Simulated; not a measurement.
A starting guess for MnSi$_{2}$:

```yaml
crystal:
  lattice:
    - [-2.99879, 2.99879, 2.41294]
    - [2.99879, -2.99879, 2.41294]
    - [2.99879, 2.99879, -2.41294]
  atoms:
    - { symbol: Si, position: [0.65800, 0.15800, 0.81600] }
    - { symbol: Si, position: [0.84200, 0.65800, 0.50000] }
    - { symbol: Si, position: [0.15800, 0.34200, 0.50000] }
    - { symbol: Si, position: [0.34200, 0.84200, 0.18400] }
    - { symbol: Mn, position: [0.25000, 0.25000, 0.00000], spin: 4.0 }
    - { symbol: Mn, position: [0.75000, 0.75000, 0.00000], spin: 4.0 }
```

What pressure and largest force component does DFT-PBE with PAW potentials find here?

-15.0 GPa and 0.11 eV/Å.

Cell and atoms are relaxed under the start's symmetry. What changes?

The volume shrinks by 13.3 % and the energy changes by -137 meV/atom; space group I4/mcm. Structure at the end of this first relaxation, on a coarse k-mesh:
```yaml
crystal:
  lattice:
    - [-2.84229, 2.84229, 2.32802]
    - [2.84229, -2.84229, 2.32802]
    - [2.84229, 2.84229, -2.32802]
  atoms:
    - { symbol: Si, position: [0.65277, 0.15277, 0.80554] }
    - { symbol: Si, position: [0.84723, 0.65277, 0.50000] }
    - { symbol: Si, position: [0.15277, 0.34723, 0.50000] }
    - { symbol: Si, position: [0.34723, 0.84723, 0.19446] }
    - { symbol: Mn, position: [0.25000, 0.25000, 0.00000] }
    - { symbol: Mn, position: [0.75000, 0.75000, 0.00000] }
```

The cell is a constructed one: a structure type filled with these elements; neither database checked (COD, Materials Project) lists it. Whether it is the stable phase at ambient conditions was not checked. The PBE relaxation kept the symmetry of its start; whether a distortion lowers the energy is not shown. The workflow began spin-polarised and lost its moments.

Potentials: the later of the program's two PAW sets.
